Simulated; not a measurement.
A starting guess for VSi2:

```
CELL_PARAMETERS angstrom
      4.23018     0.00000     0.00000
     -2.11509     3.66345     0.00000
      0.00000     0.00000     4.58028
ATOMIC_POSITIONS crystal
  V  0.00000 0.00000 0.00000
  Si 0.33333 0.66667 0.50000
  Si 0.66667 0.33333 0.50000
```
Starting moments (μB, in the order of the atoms V Si Si): 2.0 0.0 0.0.

Question: What pressure does PBE (plane waves, PAW) find here?

Answer: -13.1 GPa.

Question: Cell and atoms are relaxed under the start's symmetry. What changes?

Answer: The volume shrinks by 44.7 % and the energy changes by -1078 meV/atom; space group P6/mmm. Structure at the end of this first relaxation, on a coarse k-mesh:
```
CELL_PARAMETERS angstrom
      4.26572     0.00000     0.00000
     -2.13286     3.69422     0.00000
      0.00000     0.00000     2.49294
ATOMIC_POSITIONS crystal
  V  0.00000 0.00000 0.00000
  Si 0.33333 0.66667 0.50000
  Si 0.66667 0.33333 0.50000
```

A made-up cell: these elements were put on the sites of a structure type; neither database checked (COD, Materials Project) lists it. COD files the formula under space group No. 181, so this cell is another polymorph or a model. Its standing as an ambient phase is unchecked. The PBE relaxation kept the symmetry of its start; its stability against distortions is not shown here. The workflow began spin-polarised and lost its moments.

Potentials: the later of the program's two PAW sets.
